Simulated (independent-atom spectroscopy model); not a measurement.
Ion backscattering of LuAgSe₂

Material: LuAgSe₂, density 7.692 g/cm³ (from a DFT-relaxed cell). Simulated ion backscattering from a thin film (Rutherford cross sections with L'Ecuyer screening, mean atomic weights, no energy loss or resonances); ideal resolution, and atoms about as light as the ion give no peak.

Conditions: 3 MeV ⁷Li ions, scattering angle 170°.

```csv
energy (keV),assignment,relative intensity,kinematic factor,cross section (b/sr)
2106,Se,45.7,0.7021,1.49
2316,Ag,43.9,0.7722,2.86
2558,Lu,100.0,0.8528,6.51
```
